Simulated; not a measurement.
TiO2:
```yaml
crystal:
  lattice:
    - [4.80445, 0.00000, 0.00000]
    - [0.00000, 4.86676, 0.00000]
    - [-0.86515, 0.00000, 4.96648]
  atoms:
    - { symbol: Ti, position: [0.27700, 0.44548, 0.71460] }
    - { symbol: Ti, position: [0.72300, 0.55452, 0.28540] }
    - { symbol: Ti, position: [0.72300, 0.94548, 0.78540] }
    - { symbol: Ti, position: [0.27700, 0.05452, 0.21460] }
    - { symbol: O, position: [0.44635, 0.74204, 0.96328] }
    - { symbol: O, position: [0.55365, 0.25796, 0.03672] }
    - { symbol: O, position: [0.55365, 0.24204, 0.53672] }
    - { symbol: O, position: [0.44635, 0.75796, 0.46328] }
    - { symbol: O, position: [0.06348, 0.32225, 0.35236] }
    - { symbol: O, position: [0.93652, 0.67775, 0.64764] }
    - { symbol: O, position: [0.93652, 0.82225, 0.14764] }
    - { symbol: O, position: [0.06348, 0.17775, 0.85236] }
```

Relaxed with r²SCAN.

Task: Give charges and volumes of the independent atoms from Bader basins, plane-wave PAW r²SCAN.

Result: 

```json
[
 {"atom": "Ti1", "Bader charge (e)": "+2.34", "Bader volume (Å³)": "6.9"},
 {"atom": "O5", "Bader charge (e)": "-1.21", "Bader volume (Å³)": "10.9"},
 {"atom": "O9", "Bader charge (e)": "-1.13", "Bader volume (Å³)": "11.3"}
]
```

Space group P2_1/c. The first step of the workflow began from a Materials Project structure, measured or hypothetical; the Crystallography Open Database files this formula in space group No. 14, but the cells were not matched. It is not the phase usual at ambient conditions (space group No. 61, 136, 141). The r²SCAN relaxation kept the symmetry of its start; of distortions, only those at the zone centre were tested. The run is not spin-polarised.

Potentials: the earlier of the program's two PAW sets. The files were generated under PBE; for other functionals the program regenerates the frozen cores, and for LDA and PBEsol the local potential too.
